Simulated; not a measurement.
A starting guess for a hypothetical ordered GaN/ZnO superlattice of composition ZnGaNO, with four wurtzite bilayers of each compound stacked along c (not the disordered alloy):

```
CELL_PARAMETERS angstrom
      3.21950     0.00000     0.00000
     -1.60975     2.78817     0.00000
      0.00000     0.00000    20.78328
ATOMIC_POSITIONS crystal
  Ga 0.33333 0.66667 0.00000
  N  0.33333 0.66667 0.09435
  Ga 0.66667 0.33333 0.12414
  N  0.66667 0.33333 0.21849
  Ga 0.33333 0.66667 0.24829
  N  0.33333 0.66667 0.34264
  Ga 0.66667 0.33333 0.37243
  N  0.66667 0.33333 0.46678
  Zn 0.33333 0.66667 0.49657
  O  0.33333 0.66667 0.59222
  Zn 0.66667 0.33333 0.62243
  O  0.66667 0.33333 0.71808
  Zn 0.33333 0.66667 0.74829
  O  0.33333 0.66667 0.84394
  Zn 0.66667 0.33333 0.87414
  O  0.66667 0.33333 0.96979
```

Problem. What pressure and largest force component does r²SCAN in a plane-wave PAW code find here?

Solution. 0.8 GPa and 1.31 eV/Å.

Problem. Cell and atoms are relaxed under the start's symmetry. What changes?

Solution. The volume grows by 0.8 % and the energy changes by -23 meV/atom; space group P3m1. Structure at the end of this first relaxation, on a 9×9×2 k-mesh:
```
CELL_PARAMETERS angstrom
      3.23372     0.00000     0.00000
     -1.61686     2.80048     0.00000
      0.00000     0.00000    20.76722
ATOMIC_POSITIONS crystal
  Ga 0.33333 0.66667 0.00123
  N  0.33333 0.66667 0.09303
  Ga 0.66667 0.33333 0.12667
  N  0.66667 0.33333 0.21818
  Ga 0.33333 0.66667 0.25160
  N  0.33333 0.66667 0.34316
  Ga 0.66667 0.33333 0.37680
  N  0.66667 0.33333 0.46839
  Zn 0.33333 0.66667 0.49580
  O  0.33333 0.66667 0.59706
  Zn 0.66667 0.33333 0.61912
  O  0.66667 0.33333 0.72017
  Zn 0.33333 0.66667 0.74207
  O  0.33333 0.66667 0.84370
  Zn 0.66667 0.33333 0.86489
  O  0.66667 0.33333 0.97074
```

The start of the workflow was typed in or built on a structure type; the Crystallography Open Database copy checked does not list it. Whether it is the stable phase at ambient conditions was not checked. The cell was relaxed with r²SCAN under the symmetry of its start; its stability against distortions is not shown here.

Potentials: the earlier of the program's two PAW sets. The files were generated under PBE; for other functionals the program regenerates the frozen cores, and for LDA and PBEsol the local potential too.
